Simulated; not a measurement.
## Lattice thermal conductivity in thin layers

Candidates compared on computed values. A high bulk conductivity rests on phonons with long mean free paths, and thin layers cut exactly those.

The reference row is GaAs. Boundaries 200 nm apart add a scattering rate |v|/L to each mode. Flux 5 GW/m² across the layer.

**Data**

Computed with a plane-wave PAW program. bulk κ: r²SCAN, phonon Boltzmann equation with three-phonon and isotope scattering, 300 K, full solution, mean over directions; bulk κ by relaxation time, film κ, the median mean free path: r²SCAN, phonon Boltzmann equation with three-phonon and isotope scattering, 300 K, relaxation-time approximation.

Model: share kept = film value/bulk value, both by relaxation time; drop = flux × thickness/κ, with κ held at its 300 K value, so that the drops of hundreds of kelvin only compare resistances and are no real temperatures; relative value = κ_film/κ_film,ref.

| crystal | bulk κ (W/(m·K)) | bulk κ, relaxation time (W/(m·K)) | κ at 200 nm (W/(m·K)) | median mean free path (nm) | share kept (%) | temperature drop (K) | film κ (relative) |
|---|---|---|---|---|---|---|---|
| ZnSe (zinc blende) | 22 | 21 | 13 | 110 | 62 | 77 | 0.54 |
| GaP (zinc blende) | 130 | 130 | 35 | 1100 | 27 | 29 | 1.46 |
| PbS (rock salt) | 1.8 | 1.5 | 1.4 | 1.6 | 93 | 710 | 0.058 |
| GaAs (zinc blende), reference | 48 | 45 | 24 | 150 | 53 | 42 | 1.00 |
| PbSe (rock salt) | 1.1 | 0.83 | 0.82 | 1.6 | 99 | 1200 | 0.034 |

Runs started from generated or typed cells of the structure named: ZnSe; GaP; PbS; GaAs; PbSe. Spin–orbit coupling is left out unless named.

**Worked example**

The steps for ZnSe:

- share kept: 100 × 13/21 = 62 %
- temperature drop: 5 GW/m² × 200 nm/13 = 77 K
- relative film κ: 13/24 = 0.54

**Result**

Ranking by relative film κ, highest first: GaP (1.46 ± 0.26), GaAs (1.00 ± 0.18), ZnSe (0.54 ± 0.098), PbS (0.058 ± 0.010), PbSe (0.034 ± 0.0062). The ± follows from allowances picked for this note (film κ 15 %, 10 % for the model), carried to first order and added in quadrature, each row's own inputs moving alone; ≈ joins neighbours closer than their two ± added in quadrature. On this figure 1 of 4 candidates do clearly better than the reference.

**Caveats**

Four-phonon, defect and interface scattering are left out, and supercells and meshes follow a common rule, not a convergence test for each crystal. The rows are a sample and no shortlist: familiar crystals first, some related and some not, whatever their agreement with measurement; tables with many equal figures were not kept. As a rule kept out of such tables: 4f compounds, open-shell compounds run without a Hubbard term, cells found unstable in the tests at hand, cells close to a higher symmetry, and runs set to a pressure or over 12 % in volume from the crystal's fullest run.
